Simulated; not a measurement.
Input file for the unnamed code:

Unnamed-code input:
```yaml
crystal:
  lattice:
    - [3.8443144374, 0.0, 0.0]
    - [0.0, 3.8443144374, 0.0]
    - [0.0, 0.0, 3.8443144374]
  atoms:
    - { symbol: Ce, position: [0.0, 0.0, 0.0] }
    - { symbol: Hg, position: [0.5, 0.5, 0.5] }
kpoints:
  mp_grid: { grid: [11, 11, 11] }
hamiltonian:
  xc: r2scan
  pseudopotentials: { kind: paw }
magnetization: { spin_polarized: true }
scf:
  occupations: { method: gaussian, width: 0.1 }
relax:
  f_tol: 0.01
  max_steps: 60
  cell: { stress_tol: 0.008 }
output: { eigenvalues: true, populations: true }
```

Output (shortened):

```
Relaxation: its limit of steps is 60 (relax.max_steps)
Ce: projections on atomic orbitals take those of the free atom [Kr 4d10] 4f1 5s2 5p6 5d1 6s2, of charge +0.00 (hamiltonian.pseudopotentials.projection_atoms) …
Pseudopotentials: kind: paw
Pseudopotential: Ce, paw, valence charge 12
Pseudopotential: Hg, paw, valence charge 20
Functional definition: r2SCAN
Crystal: 2 atoms, lattice volume = 56.814 Å³
Basis set: ecut = 500 eV, 1419 PW (Γ), exchange–correlation on 120×120×120 points (64 copies of the dense FFT grid, shifted against one another)
Bands: 26, of which v1, the nominal top of the filled ones, is band 16 counted from 1 (15 counted from 0)
Symmetry: 48 space group operations
Space group: Pm-3m (ITA 221), of the structure as read, at distance tolerance 3.8e-5 Å
k-points: 56 of 1331
PAW frozen core: Ce, regenerated for the run's functional
PAW frozen core: Hg, regenerated for the run's functional
Initial density: superposition of atomic densities (chi_scale 0.1, normalization cell, long waves kept (reshape's long-wave potential 0.00 eV rms))
Initial wavefunctions: pseudopotential atomic-orbital guess
Eigensolver: davidson
Functional: x = r2scan, c = r2scan; τ floored in thin density (d = 2e-4 eV/Å³)
Mixer restart at iter 1: flushing history
all-band conjugate gradients solve this SCF's bands
spin=Collinear: Kerker preconditioning applied to the charge; magnetization (m = ρ↑ − ρ↓) channel mixes plain (no charge-response kernel on spin).
Mixer restart at iter 5: flushing history
Mixer restart at iter 15: flushing history
Mixer restart at iter 16: flushing history
Mixer restart at iter 17: flushing history
SCF 1 converged in 24 iterations: F = -20418.446761 eV  dr2 = 2.72e-8
relax step   1: F+E_penalty+E_count = -20418.44676133 eV  Δ(F+E_penalty+E_count) = +0.000e0 eV  max|allowed force component| = 0.0 eV/Å  Δτ_max = 0.0000 Å  P = -0.015 GPa  Ω = 56.814 Å³  (24 SCF iters, dr2 threshold 1.00e-7 eV, accepted)
density extrapolation: transplant  |δρ|_rms = 5.125e-2 e/Å³  SAD shift = 1.877e-4 e/Å³
Crystal: 2 atoms, lattice volume = 56.794 Å³
Initial density: handed on by an earlier stage of this run
Starting moments: …; this step starts from the density that it was given
Initial wavefunctions: those handed on with the density
spin=Collinear: Kerker preconditioning applied to the charge; magnetization (m = ρ↑ − ρ↓) channel mixes plain (no charge-response kernel on spin).
SCF 2 converged in 9 iterations: F = -20418.446769 eV  dr2 = 8.93e-11
relax step   2: F+E_penalty+E_count = -20418.44676858 eV  Δ(F+E_penalty+E_count) = -7.251e-6 eV  max|allowed force component| = 0.0 eV/Å  Δτ_max = 0.0000 Å  P = +0.005 GPa  Ω = 56.794 Å³  energy of the carried Pulay correction = +6.591e-6 eV  (9 SCF iters, …
Crystal: 2 atoms, lattice volume = 56.794 Å³
Initial wavefunctions: pseudopotential atomic-orbital guess (no wavefunctions were taken with the density)
spin=Collinear: Kerker preconditioning applied to the charge; magnetization (m = ρ↑ − ρ↓) channel mixes plain (no charge-response kernel on spin).
SCF 3 converged in 7 iterations: F = -20418.446766 eV  dr2 = 3.96e-13
relax step   3: F+E_penalty+E_count = -20418.44676625 eV  Δ(F+E_penalty+E_count) = +2.325e-6 eV  max|allowed force component| = 0.0 eV/Å  Δτ_max = 0.0000 Å  P = +0.005 GPa  Ω = 56.794 Å³  stress off target by 5.06e-3 GPa  SCF on the basis re-selected at this …
the relaxation's final electronic state is not compared with the one that a single-point calculation of its input finds at the relaxed geometry …
SCF converged after 7 iterations
Stability not checked (another_mixer)
Magnetization: 1.4828 μB (16.7414 up, 15.2586 down)
Absolute magnetization: 1.4845 μB (∫|ρ↑−ρ↓|, with the PAW one-centre terms)
Spin contamination: 0.0111 ħ² per cell (⟨S²⟩ above its minimum at these occupations)
Per-site moments (μB) at R_I (Å): [(1.2043169573547508, 1.3731622318371588), (0.037062213285587946, 1.3731622318371588)]
Free energy (F): -20418.446766 eV
Harris-Foulkes:  -20418.446766 eV  (|F-HF|=0.00e0)
Internal energy: -20418.434367 eV  (E = F + TS)
E sigma→0 (E₀):  -20418.440567 eV
Entropy (-TS):   -0.012399 eV (-6.200 meV/atom)
Fermi energy:    14.017658 eV
--- Per-component energies (eV) ---
  E_band       = -452.316251
  E_kinetic    = 969.340721
  E_local      = -3320.745280  (includes V_loc(G=0)·N_el)
  E_nonlocal   = 35.671874
  E_hartree    = 1404.721940
  E_xc         = -425.599857
  E_vxc        = -565.436372  (∫ρ·V_xc dr)
  E_paw        = -15469.689230  (= ΣΔE_a)
  E_vpaw       = -415.726128  (= ΣTr[D̂ρ^β])
  E_aug_tail   = 0.000384  (compensation charges beyond the density's cutoff)
  E_vtau       = 35.134697  (kinetic-family band-sum trace: ∫τ·v_τ [+ j·A + Jᵃ·Aᵃ] dr)
  E_ewald      = -3612.068368
  E_core_change = -0.066551  (= ΣΔE_core)
  E_smearing   = -0.012399  (= −TS)
  E_closure    = 0.000000  (closes the sum)
  Σ components = -20418.446766   (vs F -20418.446766, Δ=0.00e0)
--- Forces (eV/Å), atoms counted from 1 ---
  atom   1  Ce     0.00000000     0.00000000     0.00000000
  atom   2  Hg     0.00000000     0.00000000     0.00000000
  max |Σ_I F_I| component: 0.0 eV/Å
--- Stress (GPa, compression-positive) ---
        0.005059       0.000000       0.000000
        0.000000       0.005059       0.000000
        0.000000       0.000000       0.005059
  P = ⅓ Tr σ = 0.0051 GPa (0.051 kbar)
  The stress holds the Pulay correction. Without it, at fixed plane waves, as pw.x and ABINIT print it: P = -0.0470 GPa
  The stress includes an estimate of the error left by incomplete SCF convergence (largest component  0.0000 GPa …
--- Band table (eV; the first three rows and the last of 112) ---
  k-point 0 ↑: bands = ["-103.7826", "-51.5695", "-51.5695", "-51.5695", "-22.2097", "-4.3962", "-4.3962", "-4.3962", "6.0218", "6.0218", "6.5081", "6.5081", "6.5081", "6.5196", "13.5414", "13.8439", "13.8439", "14.3582", "14.3582", "14.3582", "15.1040", …
  k-point 1 ↑: bands = ["-103.7826", "-51.5696", "-51.5695", "-51.5695", "-22.2062", "-4.4479", "-4.3932", "-4.3932", "6.0317", "6.0627", "6.5053", "6.5053", "6.5109", "6.6496", "13.5441", "13.8331", "13.8727", "14.3198", "14.3637", "14.3637", "15.1001", …
  k-point 2 ↑: bands = ["-103.7826", "-51.5699", "-51.5694", "-51.5694", "-22.1970", "-4.5831", "-4.3850", "-4.3850", "6.0583", "6.1699", "6.4980", "6.4980", "6.5184", "7.0262", "13.5513", "13.7737", "13.8034", "14.2280", "14.3812", "14.3812", "15.0894", …
  k-point 55 ↓: bands = ["-103.7671", "-51.5553", "-51.5553", "-51.5553", "-21.4759", "-4.2538", "-4.2538", "-4.2533", "6.4053", "6.4286", "6.4286", "6.8628", "6.8628", "10.7329", "12.0794", "12.0794", "12.6886", "15.4001", "15.4001", "15.4029", "15.5161", …
  band table: 26 of 26 bands, residual norms ≤ 1.0e-3 eV
--- Relaxed structure (2 steps of the walk, 2 accepted, 1 SCFs on fresh bases) ---
  F+E_penalty+E_count = -20418.44676625 eV   max|allowed force component| = 0.0 eV/Å   (the final SCF, on the basis selected at the relaxed cell)
to start a new deck from the relaxed geometry:
  cell:  # Å, volume = 56.7939 Å³
    - [3.8438573779016285, 0.0, 0.0]
    - [0.0, 3.8438573779016285, 0.0]
    - [0.0, 0.0, 3.8438573779016285]
  atoms:
    - { symbol: Ce, position: [0.0, 0.0, 0.0] }
    - { symbol: Hg, position: [0.5, 0.5, 0.5] }
--- Löwdin populations: 2 sites ---
  site symbol       q [e]    m [muB]
     0     Ce     12.5215     1.4655
     1     Hg     19.1173    -0.0089
  spilling = 0.011287 (of n_electrons = 32.000000)
```

Cost: about 100 core-seconds (a rough figure) on shared cores.

The workflow started from a Materials Project entry (that database holds measured and hypothetical structures alike); the Crystallography Open Database files this formula in space group No. 221, but the cells were not matched. Whether it is the stable phase at ambient conditions was not checked. The r²SCAN relaxation kept the symmetry of its start; its stability against distortions is not shown here. The run started spin-polarised, from site moments left out of the input above, and ended ferromagnetic, the only order run, not a proven ground state. The cell computed holds one magnetic atom, so no antiferromagnetic order was within reach. Caveat: open 4f shells can settle in a state that is not the lowest. No Hubbard U is applied. Scalar-relativistic: spin–orbit coupling is off unless named, which matters more the heavier the elements.

Potentials: the later of the program's two PAW sets.

The unnamed code is a plane-wave DFT program.
